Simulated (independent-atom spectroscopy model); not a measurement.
# VP₃O₉: electron backscattering and penetration

Material: VP₃O₉, density 2.965 g/cm³ (from a DFT-relaxed cell). Simulated by single-scattering Monte Carlo in a thick homogeneous target (6000 tracks per energy, so values carry statistical noise): Dirac partial-wave elastic cross sections of free atoms and continuous slowing down by the Joy-Luo formula, without straggling or secondary electrons. Tracks are followed down to 3 % of the beam energy or 100 eV, whichever is larger.

Beam tilt 45° from the normal.

```tsv
beam (keV)	backscatter coefficient	mean exit energy / beam energy	depth holding 99 % of tracks (nm)	median deposition depth (nm)	radius holding 90 % of exits (nm)
2	0.25	0.64	59	17	40
5	0.25	0.66	260	80	180
50	0.25	0.65	13000	4300	10000
```

Run: 1.5 s of CPU time on 1 thread of Intel(R) Xeon(R) Processor @ 2.60GHz (shared host), peak memory 0.87 GiB.
